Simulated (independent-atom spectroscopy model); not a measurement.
X-ray reflectivity of VO₂ / Ru / CeO₂ / BN / Si

Simulated: specular X-ray reflectivity by Parratt recursion with Névot-Croce roughness and Henke factors; no beam divergence or background; θ is the grazing angle of incidence, not 2θ. Photon energy 8047.8 eV; layers from the top.

```
layer  density (g/cm³)  thickness (nm)  roughness of its top (nm)
  VO₂             4.28            22.5                       0.59
   Ru            12.07            37.6                       0.16
 CeO₂             6.19              46                       0.86
   BN             2.02            1.89                       0.63
   Si             2.33       substrate                       0.31
```

| θ (°) | log₁₀ R |
| --- | --- |
| 0.06 | -0.01 |
| 0.07 | -0.01 |
| 0.08 | -0.01 |
| 0.09 | -0.02 |
| 0.1 | -0.02 |
| 0.11 | -0.02 |
| 0.12 | -0.02 |
| 0.13 | -0.03 |
| 0.14 | -0.03 |
| 0.15 | -0.03 |
| 0.16 | -0.03 |
| 0.17 | -0.04 |
| 0.18 | -0.04 |
| 0.19 | -0.04 |
| 0.2 | -0.05 |
| 0.21 | -0.05 |
| 0.22 | -0.06 |
| 0.23 | -0.06 |
| 0.24 | -0.07 |
| 0.25 | -0.08 |
| 0.26 | -0.09 |
| 0.27 | -0.11 |
| 0.28 | -0.13 |
| 0.29 | -0.17 |
| 0.3 | -0.23 |
| 0.31 | -0.35 |
| 0.32 | -0.61 |
| 0.33 | -1.16 |
| 0.34 | -0.88 |
| 0.35 | -0.47 |
| 0.36 | -0.32 |
| 0.37 | -0.27 |
| 0.38 | -0.26 |
| 0.39 | -0.28 |
| 0.4 | -0.32 |
| 0.41 | -0.39 |
| 0.42 | -0.47 |
| 0.43 | -0.54 |
| 0.44 | -0.55 |
| 0.45 | -0.52 |

The reflectivity stays below one half from 0.4° on. Away from its ends the grid shows 2 minima deeper than 0.02 in log₁₀ R, and log₁₀ R is -0.5 at 0.45°.
